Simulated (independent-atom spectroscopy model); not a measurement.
# X-ray reflectivity of NiO / Al₂O₃ / IrO₂ / InP

Model calculation of the specular X-ray reflectivity by Parratt recursion with Névot-Croce roughness and Henke factors; no beam divergence or background; θ is the grazing angle of incidence, not 2θ. Photon energy 8047.8 eV; layers from the top.

| layer | density (g/cm³) | thickness (nm) | roughness of its top (nm) |
| --- | --- | --- | --- |
| NiO | 6.26 | 3.04 | 0.2 |
| Al₂O₃ | 3.62 | 15 | 0.46 |
| IrO₂ | 11.24 | 16.1 | 0.2 |
| InP | 4.81 | substrate | 0.55 |

(θ (°), log₁₀ R): (0.080, 0.00), (0.110, -0.01), (0.140, -0.01), (0.170, -0.01), (0.200, -0.01), (0.230, -0.02), (0.260, -0.02), (0.290, -0.05), (0.320, -0.21), (0.350, -0.19), (0.380, -0.12), (0.410, -0.19), (0.440, -0.55), (0.470, -1.14), (0.500, -1.27), (0.530, -1.33), (0.560, -1.00), (0.590, -1.06), (0.620, -1.59), (0.650, -3.92), (0.680, -2.38), (0.710, -2.50), (0.740, -2.21), (0.770, -1.73), (0.800, -1.65), (0.830, -1.91), (0.860, -2.65), (0.890, -3.55), (0.920, -2.97), (0.950, -3.22), (0.980, -2.78), (1.010, -2.33), (1.040, -2.24), (1.070, -2.47), (1.100, -3.11), (1.130, -5.15), (1.160, -3.71), (1.190, -3.76), (1.220, -3.39), (1.250, -2.93)

The reflectivity stays below one half from 0.44° on. Away from its ends the grid shows 8 minima deeper than 0.02 in log₁₀ R, and log₁₀ R is -2.9 at 1.25°.
